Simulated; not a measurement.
LaN:
```
LaN
1.0
    0.00000     2.62565     2.62565
    2.62565     0.00000     2.62565
    2.62565     2.62565     0.00000
La N
1 1
Cartesian
  2.62565   2.62565   2.62565
  0.00000   0.00000   0.00000
```

Relaxed with DFT-PBEsol with PAW potentials. Indices refer to the conventional cell of Fm-3m, a = b = c = 5.2513 Å, α = β = γ = 90.00°.

### Question
Simulate the powder diffraction pattern (Ag Kα, λ = 0.560885 Å; lines above 1 %) up to 2θ = 30°.

### Answer
Simulated powder pattern, Ag Kα, λ = 0.560885 Å (kinematic, ideal powder, no thermal factors, no anomalous dispersion; the 30 strongest lines at most, above 1 %, up to 2θ = 30°):

| 2θ (°) | d (Å) | I/Imax (%) | hkl |
|---|---|---|---|
| 10.61 | 3.032 | 100 | (111) |
| 12.26 | 2.626 | 80 | (200) |
| 17.38 | 1.857 | 61 | (220) |
| 20.40 | 1.583 | 55 | (311) |
| 21.32 | 1.516 | 22 | (222) |
| 24.67 | 1.313 | 11 | (400) |
| 26.92 | 1.205 | 24 | (331) |
| 27.64 | 1.174 | 30 | (420) |

The start of the workflow was typed in or built on a structure type; the Crystallography Open Database files this formula in space group No. 225, but the cells were not matched. Its standing as an ambient phase is unchecked. The PBEsol relaxation kept the symmetry of its start. At this level the phase is dynamically unstable (imaginary phonons). Spin–orbit coupling is left out wherever it is not named.

Potentials: the later of the program's two PAW sets.
